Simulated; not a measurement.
SrMgF4 in space group Cmc2_1 (No. 36; Pearson symbol oS24) at seven volumes, the unnamed program at the PBEsol level (PAW), shape and atoms relaxed at each. One row is withheld.

```json
[
 {"V (Å³/atom)": "12.101", "P (GPa)": "7.46", "gap on the k-mesh (eV)": "7.28"},
 {"V (Å³/atom)": "12.500", "P (GPa)": "4.66", "gap on the k-mesh (eV)": "7.12"},
 {"V (Å³/atom)": "12.899", "P (GPa)": "2.17", "gap on the k-mesh (eV)": "6.97"},
 {"V (Å³/atom)": "13.297", "P (GPa)": "0.00", "gap on the k-mesh (eV)": "6.81"},
 {"V (Å³/atom)": "13.696", "P (GPa)": "-1.89", "gap on the k-mesh (eV)": "6.65"},
 {"V (Å³/atom)": "14.095", "P (GPa)": "-3.48", "gap on the k-mesh (eV)": "6.49"},
 {"V (Å³/atom)": "14.494", "P (GPa)": "?", "gap on the k-mesh (eV)": "?"}
]
```

**Question.** Fit the shown pressures and predict the withheld one.

**Answer.** Third-order Birch–Murnaghan: P = (3/2)B₀(x^(7/2) − x^(5/2))[1 + (3/4)(B′ − 4)(x − 1)] with x = (V₀/V)^(2/3). Least squares on the six rows gives V₀ = 13.300 Å³/atom, B₀ = 66.90 GPa, B′ = 3.57. At V = 14.494, x = 0.9443 and P = -4.93 GPa. The run itself gave -4.85 GPa.

**Question.** Do the same for the gap.

**Answer.** A parabola in y = ln(V/V₀) gives E_g = 6.81 + (-5.3)y + (-3)y² eV; at y = 0.0860 that is 6.33 eV. The run gave 6.35 eV.

The first step of the workflow began from a Materials Project structure, measured or hypothetical; the Crystallography Open Database files this formula in space group No. 36, but the cells were not matched. Whether it is the stable phase at ambient conditions was not checked. The PBEsol relaxation kept the symmetry of its start; whether a distortion lowers the energy is not shown. Spin–orbit coupling is left out wherever it is not named.

Potentials: the earlier of the program's two PAW sets. The files were generated under PBE; for other functionals the program regenerates the frozen cores, and for LDA and PBEsol the local potential too.
